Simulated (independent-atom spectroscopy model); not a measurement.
Simulated survey. Each area is atoms × Dirac-Hartree-Slater cross section × dipole angular factor (unpolarised light) × TPP-2M mean free path, with flat transmission and tabulated elemental binding energies, so there are no chemical shifts. The TPP-2M gap parameter is set to 0, which shortens the paths if the solid is an insulator. Listed are full shells bound by more than 14 eV, with kinetic energy above 150 eV and area above 1 % of the strongest (a doublet is listed only if both partners pass the cuts on binding and kinetic energy, and then whole if its stronger partner passes 1 %); Auger lines and the 2s levels of N, O and F are left out, and shallow levels are bands in real solids. Conditions: photon energy 1486.7 eV, 54.7° between source and analyser; density 6.099 g/cm³.

Task: Every element of the compound shows at least one peak. Which elements are present, and in what ratio?

```
binding energy (eV)  relative intensity
               14.8                 2.7
               17.0                 1.4
               23.1                 2.0
               24.4                 1.1
               30.3                 1.4
               43.8                 1.1
               75.1                16.2
               77.3                 8.4
               89.9                22.7
               92.6                15.7
              122.5                 9.3
              155.8                11.1
              157.7                 7.6
              178.6                17.0
              192.0                 8.3
              253.5                 6.8
              298.8                13.8
              310.6                 7.0
              392.0                 5.5
              532.0                43.0
              780.5               100.0
              795.7                68.1
              932.7                82.7
              952.3                41.6
             1063.0                33.1
             1096.7                22.0
             1137.0                13.4
             1293.0                 6.8
```

In this model the signal per atom, relative to the largest, is 1.00 for the peak at 780.5, 0.276 for the peak at 298.8, 0.551 for the peak at 932.7, 0.143 for the peak at 532.0.

Result: Ba₂YCu₃O₆. Assignments: 14.8 Ba 5p3/2, 17.0 Ba 5p1/2, 23.1 Y 4p3/2, 24.4 Y 4p1/2, 30.3 Ba 5s, 43.8 Y 4s, 75.1 Cu 3p3/2, 77.3 Cu 3p1/2, 89.9 Ba 4d5/2, 92.6 Ba 4d3/2, 122.5 Cu 3s, 155.8 Y 3d5/2, 157.7 Y 3d3/2, 178.6 Ba 4p3/2, 192.0 Ba 4p1/2, 253.5 Ba 4s, 298.8 Y 3p3/2, 310.6 Y 3p1/2, 392.0 Y 3s, 532.0 O 1s, 780.5 Ba 3d5/2, 795.7 Ba 3d3/2, 932.7 Cu 2p3/2, 952.3 Cu 2p1/2, 1063.0 Ba 3p3/2, 1096.7 Cu 2s, 1137.0 Ba 3p1/2, 1293.0 Ba 3s. Intensity over signal per atom gives Ba 100.0/1.00 ≈ 100, Y 13.8/0.276 ≈ 50, Cu 82.7/0.551 ≈ 150, O 43.0/0.143 ≈ 300, in the ratio 2 : 1 : 3 : 6.
